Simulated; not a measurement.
TaRu:
```
TaRu
1.0
    3.05622     0.00000     0.00000
    0.00000     3.05622     0.00000
    0.00000     0.00000     3.42403
Ru Ta
1 1
Cartesian
  0.00000   0.00000   0.00000
  1.52811   1.52811   1.71201
```

Relaxed with PBE. Special points in fractions of this cell's reciprocal vectors: Γ (0.000, 0.000, 0.000); X (0.000, 0.500, 0.000); M (0.500, 0.500, 0.000); Z (0.000, 0.000, 0.500); R (0.000, 0.500, 0.500); A (0.500, 0.500, 0.500).

Q: List the band energies nearest the Fermi level at these points for the unnamed program at the PBE level (PAW).

A: In eV from the Fermi level; about four levels below and three above (degenerate sets whole), none deeper than 8.9 eV; points with the same levels are listed once.

```
k                    below                above
-  -----------------------  -------------------
Γ  -5.49 -2.29 -2.29 -1.40       0.41 1.82 4.29
X  -1.96 -1.92 -1.15 -0.69       0.54 1.72 2.45
M  -5.91 -5.74 -4.48 -4.48  0.33 1.21 1.40 1.40
Z   -1.73 -1.73 -0.76 0.00       0.89 0.89 2.94
R  -5.61 -3.33 -3.30 -0.86       0.54 0.62 0.62
A  -3.16 -2.48 -2.48 -0.33       0.37 3.66 5.16
```

Space group P4/mmm (L1₀ or tetragonal B2). The workflow started from an entry of the Crystallography Open Database (COD), which files this formula under 2 space groups. Whether it is the stable phase at ambient conditions was not checked. The PBE relaxation kept the symmetry of its start; whether a distortion lowers the energy is not shown. The run is not spin-polarised. Scalar-relativistic: spin–orbit coupling is off unless named, which matters more the heavier the elements.

Potentials: the later of the program's two PAW sets.
